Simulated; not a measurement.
Relaxing FeB$_{2}$

Computed with an electronic-structure code, DFT PBE, scalar-relativistic, plane waves, PAW. Settings: 420 eV cutoff, 15×15×16 k-mesh, Gaussian smearing of 0.10 eV, collinear spin.

What was changed: relaxed at 25 GPa.

Other phases may be more stable at this pressure.

Input:

```yaml
crystal:
  lattice:
    - [2.9659167668, 0.0, 0.0]
    - [-1.4829583834, 2.5685592655, 0.0]
    - [0.0, 0.0, 2.6324402725]
  atoms:
    - { symbol: Fe, position: [0.0, 0.0, 0.0], spin: 0.64 }
    - { symbol: B, position: [0.3333333333, 0.6666666667, 0.5] }
    - { symbol: B, position: [0.6666666667, 0.3333333333, 0.5] }
basis:
  ecutwfc: 420
kpoints:
  mp_grid: { grid: [15, 15, 16] }
hamiltonian:
  xc: pbe
scf:
  occupations: { method: gaussian, width: 0.1 }
output:
  forces: true
  stress: true
  eigenvalues: true
  populations: true
magnetization:
  spin_polarized: true
relax:
  adjacent_minimum: "off"
  f_tol: 0.008
  max_steps: 50
  cell: { stress_tol: 0.08, p_target: 25.0 }
```

F is the free energy. Steps run on the plane waves of an earlier cell, but the last one, and at times one on the way, on a freshly chosen basis, so a repeated geometry can differ a little in energy. The relaxation lowers the enthalpy F + PV at the target pressure, so F itself can rise.

Steps:

```csv
step,F − F(1) (eV),largest force component (eV/Å),V (Å³/atom),P (GPa)
1,0.0000,0.000,6.685,26.69
2,-0.0066,0.000,6.696,25.74
3,-0.0121,0.000,6.706,24.69
4,-0.0087,0.000,6.699,25.03
5,-0.0089,0.000,6.699,25.04
```

Relaxed structure:

```xyz
3
Lattice="2.9816 0.0000 0.0000 -1.4908 2.5821 0.0000 0.0000 0.0000 2.6104" Properties=species:S:1:pos:R:3 pbc="T T T"
Fe    0.0000    0.0000    0.0000
B     0.0000    1.7214    1.3052
B     1.4908    0.8607    1.3052
```

It takes space group P6/mmm (No. 191, hexagonal). Conventional cell: a = 2.982 Å, b = 2.982 Å, c = 2.610 Å, α = 90.00°, β = 90.00°, γ = 120.00°. Fe (site symmetry 6/mmm) has 12 B at 2.16 Å as nearest neighbours. B (site symmetry -6m2) is surrounded by 3 B at 1.72 Å.

The run converged. The run took about 50 core-seconds.